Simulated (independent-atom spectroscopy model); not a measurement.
# SrCaNdSbO₆: X-ray fluorescence

Material: SrCaNdSbO₆, density 5.689 g/cm³ (from a DFT-relaxed cell). Calculated with the Sherman equation for a thick sample under monochromatic light: primary fluorescence only, ideal detector. Only a fixed set of main lines is modelled (Kα, Kβ; from Sc Lℓ, Lη, Lα, Lβ1-4,6,15, Lγ1-3; from Gd Mα and Mβ, which are rough), and Siegbahn partners within 80 eV are merged at their weighted mean. Lines under 1 keV or 0.3 % are left out.

Input settings:

```yaml
task: "xrf"
elements: ["Sr", "Ca", "Nd", "Sb", "O"]
counts: [1, 1, 1, 1, 6]
density: 5.689   # g/cm^3
photon_energy: 22.163   # keV
incidence_angle: 90   # deg
take_off_angle: 30   # deg
```

Conditions: 22.163 keV photons, incidence 90°, take-off 30° from the surface.

| energy (keV) | assignment | relative intensity | depth (μm) |
| --- | --- | --- | --- |
| 5.228 | Nd Lα1,2 | 1.2 | 2.2 |
| 5.722 | Nd Lβ1 | 0.87 | 2.7 |
| 5.829 | Nd Lβ3 | 0.31 | 2.9 |
| 14.142 | Sr Kα1,2 | 100.0 | 15 |
| 15.832 | Sr Kβ1,3 | 20.1 | 19 |
| 16.085 | Sr Kβ2 | 2.7 | 19 |

The depth is the 1/e sampling depth of each line in this geometry.

No peak is listed for Ca, Sb, O: its lines are not excited, lie outside the range or fall under the cut.
